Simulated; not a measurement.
# Fields on a plane of hypothetical SiSe2 (2H-MoS2 type, space group P6_3/mmc)

```
SiSe2
1.0
    3.47744     0.00000     0.00000
   -1.73872     3.01155     0.00000
    0.00000     0.00000    11.28978
Si Se
2 4
Direct
  0.33333   0.66667   0.25000
  0.66667   0.33333   0.75000
  0.33333   0.66667   0.61060
  0.66667   0.33333   0.11060
  0.66667   0.33333   0.38940
  0.33333   0.66667   0.88940
```

The slice is a (0001) plane (indices of the conventional cell) through the point (0.333, 0.667, 0.250) (fractional), spanned by u = [110] and v = [1 -1 0] in vectors of this cell: u (3.48 Å) and v (6.02 Å, at 90° to u). It covers one period; positions are fractions (u, v).

Atoms on it: Si at (0.00, 0.00); Si at (0.50, 0.50).

All values below come from PBE-D3(BJ) (plane waves to 420 eV, PAW, scalar-relativistic). k mesh 15×15×4. These are valence fields of a PAW run, semicore shells included where kept as valence: close to a nucleus they are smooth pseudo fields. SiSe2 was placed on the 2H-MoS2 prototype; in this space group it isn't among the measured cells at hand, so it is a hypothetical phase, unless it forms under other conditions; the measured ambient cells at hand have space group No. 72. SiSe2 was relaxed with its symmetry unable to fall.

```
|xxxxxx##@@@@**--::..::--**@@@@##xxxx|
|xxxx**@@@@%%**--::..::--**%%@@@@**xx|
|==++%%@@@@##++::......::++##@@@@%%++|
|**##%%@@%%**--::......::--**%%@@%%##|
|########**==::..........::==**######|
|++++++==--::..............::--==++++|
|------::::..................::::----|
|..............::::::::::............|
|        ..::----======----::..      |
|      ..::--++**######**++--::..    |
|      ..--++##%%@@@@@@%%##++--..    |
|    ..::==**%%@@@@@@@@@@%%**==::..  |
|    ..--**##################**--..  |
|  ..::==####**==xxxxxx==**####==::..|
|....--++####++xxxxxxxxxx++####++--..|
|..::--**%%%%**xxxxxxxxxx**%%%%**--::|
|..::--**@@@@##xxxxxxxxxx##@@@@**--::|
|..::--**%%@@@@**xxxxxx**@@@@%%**--::|
|....::++##@@@@%%++==++%%@@@@##++::..|
|....::--**%%@@%%##**##%%@@%%**--::..|
|......::==**##############**==::....|
|........::--==++++++++++==--::......|
|..........::::----------::::........|
|::::::..........................::::|
|====----::..              ..::----==|
|####**++--::..          ..::--++**##|
|@@@@%%##++--..          ..--++##%%@@|
|@@@@@@%%**==::..      ..::==**%%@@@@|
|##########**--..      ..--**########|
|xxxx==**####==::..  ..::==####**==xx|
|xxxxxx++####++--......--++####++xxxx|
|xxxxxx**%%%%**--::..::--**%%%%**xxxx|
```
Scale: ten equal steps from 0.03 (start of ' ') to 0.66 (end of '@'), in the order ' .:-=+*#%@'. Values: electron localisation function (ELF). The map has 18 points along u (two characters each, u = 0 at the left) and 32 along v (v = 0 in the bottom row). Points within 0.5 Å of a nucleus are blanked (x), as the pseudised field means little there.

```
|::==##@@@@@@##**++++++**##@@@@@@##==|
|**##%%@@@@@@##****++****##@@@@@@%%##|
|%%%%@@@@@@%%##**********##%%@@@@@@%%|
|%%%%@@@@%%%%##**********##%%%%@@@@%%|
|%%%%%%######**************######%%%%|
|************************************|
|========++++++**********++++++======|
|::::----==++++**********++++==----::|
|......::--++****######****++--::....|
|    ..::==++**##%%%%%%##**++==::..  |
|    ..--==**##%%@@@@@@%%##**==--..  |
|  ..::--++##%%@@@@@@@@@@%%##++--::..|
|..::--==**##%%@@@@@@@@@@%%##**==--::|
|::--==++##%%%%%%##**##%%%%%%##++==--|
|--==++**%%@@%%**==::==**%%@@%%**++==|
|==++**##%%@@%%**::  ::**%%@@%%##**++|
|++++**##@@@@@@##==::==##@@@@@@##**++|
|++****##@@@@@@%%##**##%%@@@@@@##****|
|******##%%@@@@@@%%%%%%@@@@@@%%##****|
|******##%%%%@@@@%%%%%%@@@@%%%%##****|
|********######%%%%%%%%%%######******|
|************************************|
|******++++++==============++++++****|
|******++++==----::::::----==++++****|
|####****++--::..........::--++****##|
|%%%%##**++==::..      ..::==++**##%%|
|@@@@%%##**==--..      ..--==**##%%@@|
|@@@@@@%%##++--::..  ..::--++##%%@@@@|
|@@@@@@%%##**==--::..::--==**##%%@@@@|
|**##%%%%%%##++==--::--==++##%%%%%%##|
|::==**%%@@%%**++==--==++**%%@@%%**==|
|  ::**%%@@%%##**++==++**##%%@@%%**::|
```
Scale: ten equal steps from -1.34 (start of ' ') to -0.41 (end of '@'), in the order ' .:-=+*#%@'. Values: log₁₀ of the valence density in e/Å³. The map has 18 points along u (two characters each, u = 0 at the left) and 32 along v (v = 0 in the bottom row). The scale is logarithmic, as a density can span decades between atoms and voids.
